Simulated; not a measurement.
TePb (rock salt, Fm-3m) at seven volumes, DFT-r²SCAN with PAW potentials, scaled uniformly. One row is withheld.

```tsv
V (Å³/atom)	P (GPa)
31.739	4.90
32.786	2.99
33.832	?
34.878	0.00
35.925	-1.17
36.971	-2.16
38.017	-3.00
```

Question: Fit the shown pressures and predict the withheld one.

Answer: P = (3/2)B₀(x^(7/2) − x^(5/2))[1 + (3/4)(B′ − 4)(x − 1)] with x = (V₀/V)^(2/3). Least squares on the six rows gives V₀ = 34.877 Å³/atom, B₀ = 42.1 GPa, B′ = 4.44. At V = 33.832, x = 1.0205 and P = 1.37 GPa. The run itself gave 1.37 GPa.

The r²SCAN relaxation began from a hypothetical monoclinic cell of the tenorite type and ended in rock salt. The volume moved by -30 % on the way. Spin–orbit coupling is left out wherever it is not named.

Potentials: the later of the program's two PAW sets.
